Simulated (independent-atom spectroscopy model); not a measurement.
# Li₄TiTe₃O₁₂: X-ray fluorescence

Material: Li₄TiTe₃O₁₂, density 4.649 g/cm³ (from a DFT-relaxed cell). Calculated with the Sherman equation for a thick sample under monochromatic light: primary fluorescence only, ideal detector. Only a fixed set of main lines is modelled (Kα, Kβ; from Sc Lℓ, Lη, Lα, Lβ1-4,6,15, Lγ1-3; from Gd Mα and Mβ, which are rough), and Siegbahn partners within 80 eV are merged at their weighted mean. Lines under 1 keV or 0.3 % are left out.

Conditions: 8.048 keV photons, incidence 45°, take-off 45° from the surface.

```
energy (keV)  assignment  relative intensity  depth (μm)
       3.335       Te Lℓ                 3.1         2.8
       3.606       Te Lη                 1.4         3.2
       3.768    Te Lα1,2               100.0         3.4
       4.029      Te Lβ1                60.2         3.8
       4.101    Te Lβ3,4                24.6         3.9
       4.173      Te Lβ6                0.92         4.0
       4.302   Te Lβ2,15                16.2         4.1
       4.509    Ti Kα1,2                39.5         2.4
       4.572      Te Lγ1                 5.3         2.5
       4.829    Te Lγ2,3                 2.9         2.2
       4.932    Ti Kβ1,3                 4.8         2.3
```

The depth is the 1/e sampling depth of each line in this geometry.

No peak is listed for Li, O: its lines are not excited, lie outside the range or fall under the cut.
